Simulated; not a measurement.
A run. Input:

Input:
```yaml
crystal:
  lattice:
    - [2.7308108893, 0.0, 0.0]
    - [-1.3654054447, 2.3649516031, 0.0]
    - [0.0, 0.0, 4.45942]
  atoms:
    - { symbol: Si, position: [0.3333333333, 0.6666666667, 0.75] }
    - { symbol: Si, position: [0.6666666667, 0.3333333333, 0.25] }
kpoints:
  mp_grid: { grid: [10, 10, 6] }
basis: { xc_grid: 2 }
hamiltonian:
  xc: pbesol
  pseudopotentials: { paw: { folder: ./paw }, kind: paw }
scf:
  occupations: { method: gaussian, width: 0.05 }
relax:
  f_tol: 0.02
  max_steps: 150
  cell: {}
output: { eigenvalues: true }
```

Output (shortened):

```
Pseudopotential: Si, paw, valence charge 4
Functional definition: PBEsol
Crystal: 2 atoms, lattice volume = 28.800 Å³
Basis set: ecut = 420 eV, 573 PW (Γ), exchange–correlation on 40×40×60 points (8 copies of the dense FFT grid, shifted against one another)
Bands: 8, of which v1, the nominal top of the filled ones, is band 4 counted from 1 (3 counted from 0)
Symmetry: 24 space group operations
Space group: P63/mmc (ITA 194), of the structure as read, at distance tolerance 3.1e-5 Å
k-points: 56 of 600
the last iteration of the SCF fills more bands at one k-point than at another …
SCF 1 converged in 6 iterations: F = -1242.240452 eV  dr2 = 3.69e-12
relax step   1: F+E_penalty+E_count = -1242.24045215 eV  Δ(F+E_penalty+E_count) = +0.000e0 eV  max|allowed force component| = 2.776e-17 eV/Å  Δτ_max = 0.0000 Å  P = -3.152 GPa  Ω = 28.800 Å³  (6 SCF iters, dr2 threshold 1.00e-7 eV, accepted)
Crystal: 2 atoms, lattice volume = 28.042 Å³
Basis set: ecut = 420 eV, 549 PW (Γ), exchange–correlation on 40×40×60 points (8 copies of the dense FFT grid, shifted against one another)
SCF 2 converged in 6 iterations: F = -1242.263954 eV  dr2 = 8.57e-13
relax step   2: F+E_penalty+E_count = -1242.26395354 eV  Δ(F+E_penalty+E_count) = -2.350e-2 eV  max|allowed force component| = 7.401e-17 eV/Å  Δτ_max = 0.0000 Å  P = -0.474 GPa  Ω = 28.042 Å³  energy of the carried Pulay correction = +3.217e-5 eV  (6 SCF …
Crystal: 2 atoms, lattice volume = 27.905 Å³
SCF 3 converged in 6 iterations: F = -1242.264367 eV  dr2 = 4.77e-13
relax step   3: F+E_penalty+E_count = -1242.26436722 eV  Δ(F+E_penalty+E_count) = -4.137e-4 eV  max|allowed force component| = 1.480e-16 eV/Å  Δτ_max = 0.0000 Å  P = +0.232 GPa  Ω = 27.905 Å³  energy of the carried Pulay correction = +3.808e-5 eV  (6 SCF …
Crystal: 2 atoms, lattice volume = 27.952 Å³
SCF 4 converged in 6 iterations: F = -1242.264484 eV  dr2 = 3.56e-13
relax step   4: F+E_penalty+E_count = -1242.26448364 eV  Δ(F+E_penalty+E_count) = -1.164e-4 eV  max|allowed force component| = 6.476e-17 eV/Å  Δτ_max = 0.0000 Å  P = +0.176 GPa  Ω = 27.952 Å³  energy of the carried Pulay correction = +3.597e-5 eV  (6 SCF …
Crystal: 2 atoms, lattice volume = 28.054 Å³
SCF 5 converged in 6 iterations: F = -1242.264386 eV  dr2 = 9.42e-15
relax step   5: F+E_penalty+E_count = -1242.26438621 eV  Δ(F+E_penalty+E_count) = +9.743e-5 eV  max|allowed force component| = 1.665e-16 eV/Å  Δτ_max = 0.0000 Å  P = -0.118 GPa  Ω = 28.054 Å³  energy of the carried Pulay correction = +3.129e-5 eV  (6 SCF …
Crystal: 2 atoms, lattice volume = 28.015 Å³
SCF 6 converged in 6 iterations: F = -1242.264519 eV  dr2 = 5.40e-15
relax step   6: F+E_penalty+E_count = -1242.26451887 eV  Δ(F+E_penalty+E_count) = -3.523e-5 eV  max|allowed force component| = 7.401e-17 eV/Å  Δτ_max = 0.0000 Å  P = -0.024 GPa  Ω = 28.015 Å³  energy of the carried Pulay correction = +3.312e-5 eV  (6 SCF iters, accepted)
Crystal: 2 atoms, lattice volume = 28.013 Å³
SCF 7 converged in 7 iterations: F = -1242.264522 eV  dr2 = 5.43e-18
relax step   7: F+E_penalty+E_count = -1242.26452238 eV  Δ(F+E_penalty+E_count) = -3.505e-6 eV  max|allowed force component| = 8.327e-17 eV/Å  Δτ_max = 0.0000 Å  P = +0.002 GPa  Ω = 28.013 Å³  energy of the carried Pulay correction = +3.320e-5 eV  (7 SCF …
Crystal: 2 atoms, lattice volume = 28.012 Å³
SCF 8 converged in 7 iterations: F = -1242.264524 eV  dr2 = 3.99e-17
relax step   8: F+E_penalty+E_count = -1242.26452384 eV  Δ(F+E_penalty+E_count) = -1.468e-6 eV  max|allowed force component| = 1.758e-16 eV/Å  Δτ_max = 0.0000 Å  P =  0.000 GPa  Ω = 28.012 Å³  energy of the carried Pulay correction = +3.326e-5 eV  (7 SCF …
Crystal: 2 atoms, lattice volume = 28.012 Å³
Basis set: ecut = 420 eV, 549 PW (Γ), exchange–correlation on 36×36×64 points (8 copies of the dense FFT grid, shifted against one another)
SCF 9 converged in 8 iterations: F = -1242.264480 eV  dr2 = 1.01e-17
relax step   9: F+E_penalty+E_count = -1242.26448007 eV  Δ(F+E_penalty+E_count) = +4.378e-5 eV  max|allowed force component| = 2.220e-16 eV/Å  Δτ_max = 0.0000 Å  P = +0.002 GPa  Ω = 28.012 Å³  stress off target by 2.88e-3 GPa  SCF on the basis re-selected at …
SCF converged after 8 iterations
Stability not checked: this state was not tested for a lower state beside it, because too few of the mixer's solves of this state at the end of the SCF gave a …
Free energy (F): -1242.264480 eV
Harris-Foulkes:  -1242.264480 eV  (|F-HF|=9.09e-13)
Internal energy: -1242.263126 eV  (E = F + TS)
E sigma→0 (E₀):  -1242.263803 eV
Entropy (-TS):   -0.001354 eV (-0.677 meV/atom)
Fermi energy:    10.957100 eV
--- Per-component energies (eV) ---
  E_band       = 42.185795
  E_kinetic    = 83.914967
  E_local      = 13.215541  (includes V_loc(G=0)·N_el)
  E_nonlocal   = 44.398930
  E_hartree    = 0.741851
  E_xc         = -114.360098
  E_vxc        = -98.805600  (∫ρ·V_xc dr)
  E_paw        = -994.241593  (= ΣΔE_a)
  E_vpaw       = -2.021826  (= ΣTr[D̂ρ^β])
  E_aug_tail   = 0.000082  (compensation charges beyond the density's cutoff)
  E_ewald      = -275.995927
  E_core_change = 0.063121  (= ΣΔE_core)
  E_smearing   = -0.001354  (= −TS)
  E_closure    = 0.000000  (closes the sum)
  Σ components = -1242.264480   (vs F -1242.264480, Δ=0.00e0)
--- Forces (eV/Å), atoms counted from 1 ---
  atom   1  Si     0.00000000     0.00000000     0.00000000
  atom   2  Si     0.00000000     0.00000000     0.00000000
  max |Σ_I F_I| component: 0.00e0 eV/Å
--- Stress (GPa, compression-positive) ---
        0.002878       0.000000       0.000000
        0.000000       0.002878       0.000000
        0.000000       0.000000       0.001416
  P = ⅓ Tr σ = 0.0024 GPa (0.024 kbar)
--- Band table (eV; the first three rows and the last of 56) ---
  k-point 0: bands = ["-3.6521", "2.8619", "3.7638", "20.1365", "20.1365", "21.4067", "21.4067", "21.7422"]
  k-point 1: bands = ["-3.4562", "1.1683", "5.8104", "18.5260", "20.2935", "20.2935", "21.5548", "21.5548"]
  k-point 2: bands = ["-2.8698", "-0.5447", "8.5775", "15.0225", "20.7579", "20.7579", "21.8852", "21.8852"]
  k-point 55: bands = ["5.2105", "5.2105", "7.6110", "7.6110", "8.1643", "8.1643", "17.8295", "17.8295"]
--- Relaxed structure (8 steps of the walk, 7 accepted, 1 SCFs on fresh bases) ---
  F+E_penalty+E_count = -1242.26448007 eV   max|allowed force component| = 2.220e-16 eV/Å   (the final SCF, on the basis selected at the relaxed cell)
  cell:  # Å, volume = 28.0119 Å³
    - [2.671049323397641, 2.8235774030509805e-11, 0.0]
    - [-1.3355246617232734, 2.313196568809476, 0.0]
    - [0.0, 0.0, 4.533644197857416]
  atoms:
    - { symbol: Si, position: [0.3333333333333333, 0.6666666666666666, 0.75] }
    - { symbol: Si, position: [0.6666666666666666, 0.33333333333333337, 0.25] }
```

Cost: about 10 core-seconds (a rough figure) on shared cores.

Space group P6_3/mmc (hcp (Mg type)). The start of the workflow was typed in or built on a structure type; the Crystallography Open Database copy checked does not list it. It is not the phase usual at ambient conditions (space group No. 227). The cell was relaxed with PBEsol under the symmetry of its start; its stability against distortions is not shown here.

Potentials: the earlier of the program's two PAW sets. The files were generated under PBE; for other functionals the program regenerates the frozen cores, and for LDA and PBEsol the local potential too.

The program is a plane-wave DFT code.
